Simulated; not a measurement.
WO3:
```
CELL_PARAMETERS angstrom
      3.82616     0.00000     0.00000
      0.00000     3.82616     0.00000
      0.00000     0.00000     3.82616
ATOMIC_POSITIONS crystal
  W  0.00000 0.00000 0.00000
  O  0.50000 0.00000 0.00000
  O  0.00000 0.00000 0.50000
  O  0.00000 0.50000 0.00000
```

Cartesian axes are those of the cell as given.

Give the high-frequency dielectric tensor and the Born effective charge tensors of the independent atoms from DFPT, the unnamed program at the PBE level (PAW).


ε∞:
```
9.17  0.00  0.00
0.00  9.17  0.00
0.00  0.00  9.17
```
Z* of atom 1 (W), rows: field, columns: displacement, in e:
```
13.25   0.00   0.00
 0.00  13.25   0.00
 0.00   0.00  13.25
```
Z* of atom 2 (O), rows: field, columns: displacement, in e:
```
-9.76   0.00   0.00
 0.00  -1.74   0.00
 0.00   0.00  -1.74
```

Static charges for comparison (Bader): W1 +3.11, O2 -1.04 e. Born charges measure polarisation by displacement and can exceed these by far.

Space group Pm-3m (ReO3 type). The cell is a constructed one: a structure type filled with these elements; the Crystallography Open Database copy checked does not list it. COD files the formula under space group No. 2, 14, 62, 129, 130, 191, so this cell is another polymorph or a model. Its standing as an ambient phase is unchecked. The PBE relaxation kept the symmetry of its start. At this level the phase is dynamically unstable (imaginary phonons). No spin polarisation was allowed. No Hubbard U is applied. Spin–orbit coupling is left out wherever it is not named.

Potentials: the later of the program's two PAW sets.
